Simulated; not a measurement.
Input:

Input:
```yaml
crystal:
  lattice:
    - [2.7494280937, 0.0, 0.0]
    - [-1.3747140468, 2.381074575, 0.0]
    - [0.0, 0.0, 26.0]
  periodic: [true, true, false]
  atoms:
    - { symbol: Ge, position: [0.0, 0.0, 0.5] }
kpoints:
  mp_grid: { grid: [24, 24, 1] }
basis: { xc_grid: 2 }
hamiltonian:
  xc: pbe
  pseudopotentials: { kind: paw }
scf:
  occupations: { method: gaussian, width: 0.05 }
relax:
  f_tol: 0.002
  max_steps: 80
  cell: { stress_2d_tol: 0.01 }
output:
  eigenvalues: true
```

Output (shortened):

```
Relaxation: its limit of steps is 80 (relax.max_steps)
Pseudopotentials: kind: paw
Pseudopotential: Ge, paw, valence charge 14
Functional definition: PBE
Crystal: 1 atoms, lattice volume = 170.211 Å³
Basis set: ecut = 420 eV, 3345 PW (Γ), exchange–correlation on 40×40×360 points (8 copies of the dense FFT grid, shifted against one another)
Bands: 11, of which v1, the nominal top of the filled ones, is band 7 counted from 1 (6 counted from 0)
Symmetry: 24 space group operations
Space group: P6/mmm (ITA 191), of the structure as read, at distance tolerance 5.5e-5 Å
k-points: 61 of 576
Initial wavefunctions: pseudopotential atomic-orbital guess
Eigensolver: davidson
Functional: x = pbe(κ = 0.804, μ = 0.2195149727645171), c = pbe(β = 0.06672455060314922)
all-band conjugate gradients solve this SCF's bands
SCF 1 converged in 9 iterations: F = -4294.235885 eV  dr2 = 3.92e-13
relax step   1: F+E_penalty+E_count = -4294.23588547 eV  Δ(F+E_penalty+E_count) = +0.000e0 eV  max|allowed force component| = 0.000e0 eV/Å  Δτ_max = 0.0000 Å  P = +0.386 N/m  Ω = 170.211 Å³  fix = [c, alpha, beta]  reactions: c +0.000 N/m  (9 SCF iters, dr2 …
density extrapolation: transplant  |δρ|_rms = 4.801e-3 e/Å³  SAD shift = 4.297e-3 e/Å³
Crystal: 1 atoms, lattice volume = 171.291 Å³
Initial density: handed on by an earlier stage of this run
Initial wavefunctions: those handed on with the density
SCF 2 converged in 5 iterations: F = -4294.236607 eV  dr2 = 2.29e-9
relax step   2: F+E_penalty+E_count = -4294.23660749 eV  Δ(F+E_penalty+E_count) = -7.220e-4 eV  max|allowed force component| = 0.000e0 eV/Å  Δτ_max = 0.0000 Å  P = +0.183 N/m  Ω = 171.291 Å³  energy of the carried Pulay correction = -2.307e-5 eV  fix = [c, …
density extrapolation: transplant  |δρ|_rms = 4.756e-3 e/Å³  SAD shift = 3.866e-3 e/Å³
Crystal: 1 atoms, lattice volume = 172.272 Å³
Basis set: ecut = 420 eV, 3363 PW (Γ), exchange–correlation on 40×40×360 points (8 copies of the dense FFT grid, shifted against one another)
SCF 3 converged in 5 iterations: F = -4294.236762 eV  dr2 = 4.45e-10
relax step   3: F+E_penalty+E_count = -4294.23676206 eV  Δ(F+E_penalty+E_count) = -1.546e-4 eV  max|allowed force component| = 0.000e0 eV/Å  Δτ_max = 0.0000 Å  P = -0.038 N/m  Ω = 172.272 Å³  energy of the carried Pulay correction = -4.389e-5 eV  fix = [c, …
density extrapolation: transplant  |δρ|_rms = 4.711e-3 e/Å³  SAD shift = 6.143e-4 e/Å³
Crystal: 1 atoms, lattice volume = 172.115 Å³
Basis set: ecut = 420 eV, 3351 PW (Γ), exchange–correlation on 40×40×360 points (8 copies of the dense FFT grid, shifted against one another)
SCF 4 converged in 5 iterations: F = -4294.236773 eV  dr2 = 2.93e-11
relax step   4: F+E_penalty+E_count = -4294.23677272 eV  Δ(F+E_penalty+E_count) = -1.066e-5 eV  max|allowed force component| = 0.000e0 eV/Å  Δτ_max = 0.0000 Å  P = -0.001 N/m  Ω = 172.115 Å³  energy of the carried Pulay correction = -4.058e-5 eV  fix = [c, …
Crystal: 1 atoms, lattice volume = 172.115 Å³
Initial wavefunctions: pseudopotential atomic-orbital guess (no wavefunctions were taken with the density)
SCF 5 converged in 8 iterations: F = -4294.236811 eV  dr2 = 3.99e-13
relax step   5: F+E_penalty+E_count = -4294.23681112 eV  Δ(F+E_penalty+E_count) = -3.840e-5 eV  max|allowed force component| = 0.000e0 eV/Å  Δτ_max = 0.0000 Å  P = -0.001 N/m  Ω = 172.115 Å³  fix = [c, alpha, beta]  reactions: c  0.000 N/m  stress off target …
SCF converged after 8 iterations
Free energy (F): -4294.236811 eV
Harris-Foulkes:  -4294.236811 eV  (|F-HF|=3.64e-11)
Internal energy: -4294.235941 eV  (E = F + TS)
E sigma→0 (E₀):  -4294.236376 eV
Entropy (-TS):   -0.000870 eV (-0.870 meV/atom)
Fermi energy:    -4.562279 eV
--- Per-component energies (eV) ---
  E_band       = -330.216448
  E_kinetic    = 109.352621
  E_local      = -18081.278704  (includes V_loc(G=0)·N_el)
  E_nonlocal   = 414.947333
  E_hartree    = 8797.977166
  E_xc         = -74.780649
  E_vxc        = -63.346003  (∫ρ·V_xc dr)
  E_paw        = -2016.006839  (= ΣΔE_a)
  E_vpaw       = -305.846273  (= ΣTr[D̂ρ^β])
  E_aug_tail   = 0.000321  (compensation charges beyond the density's cutoff)
  E_ewald      = 6555.552810
  E_smearing   = -0.000870  (= −TS)
  E_closure    =  0.000000  (closes the sum)
  Σ components = -4294.236811   (vs F -4294.236811, Δ=0.00e0)
--- Forces (eV/Å), atoms counted from 1 ---
  atom   1  Ge     0.00000000     0.00000000     0.00000000
  max |Σ_I F_I| component: 0.0 eV/Å
--- 2D stress c σ (N/m, compression-positive) ---
       -0.000947       0.000000       0.000000
        0.000000      -0.000947       0.000000
        0.000000       0.000000       0.000000
  P = ½ c Tr σ = -0.0009 N/m
  The stress holds the Pulay correction. Without it, at fixed plane waves: P = -0.0100 N/m
  The stress includes an estimate of the error left by incomplete SCF convergence (largest component  0.0000 N/m; it does not cover the PAW one-centre terms).
--- Band table (eV; the first three rows and the last of 61) ---
  k-point 0: bands = ["-29.2901", "-29.2467", "-29.2467", "-29.1537", "-29.1537", "-16.2950", "-7.3519", "-1.3438 (-1.3439°)", "-0.2601 (-0.2703°)", "0.3678", "0.7136"]
  k-point 1: bands = ["-29.2882", "-29.2473", "-29.2439", "-29.1553", "-29.1541", "-16.2501", "-7.3061", "-1.2990 (-1.2991°)", "-0.2147 (-0.2249°)", "0.4132", "0.7591"]
  k-point 2: bands = ["-29.2834", "-29.2483", "-29.2357", "-29.1599", "-29.1551", "-16.1155", "-7.1691", "-1.1648 (-1.1648°)", "-0.0785 (-0.0887°)", "0.5491", "0.8954"]
  k-point 60: bands = ["-29.2157", "-29.2157", "-29.1763", "-29.1763", "-29.1693", "-8.9572", "-6.5722", "-6.5722", "-1.2142", "3.4481", "3.4481"]
  ° read free of the cell's end (the report's vacuum.weakly_bound_levels)
  band table: 11 of 11 bands, residual norms ≤ 1.0e-3 eV
--- Relaxed structure (4 steps of the walk, 4 accepted, 1 SCFs on fresh bases) ---
  F+E_penalty+E_count = -4294.23681112 eV   max|allowed force component| = 0.000e0 eV/Å   (the final SCF, on the basis selected at the relaxed cell)
to start a new deck from the relaxed geometry:
  cell:  # Å, volume = 172.1152 Å³
    - [2.7647612365863097, -2.902849500406272e-11, 0.0]
    - [-1.3823806182680154, 2.3943534662967365, 0.0]
    - [0.0, 0.0, 26.0]
  atoms:
    - { symbol: Ge, position: [0.0, 0.0, 0.49999999999999994] }
```

Cost: around 70 core-seconds (rough) on shared cores.

The layer was typed in or built on a layer type; whether it exists free-standing was not checked. It is flat by the symmetry kept. The PBE relaxation kept the symmetry of its start; its stability against distortions is not shown here. Scalar-relativistic: spin–orbit coupling is off unless named, which matters more the heavier the elements.

Potentials: the later of the program's two PAW sets.

The program is a plane-wave DFT code.
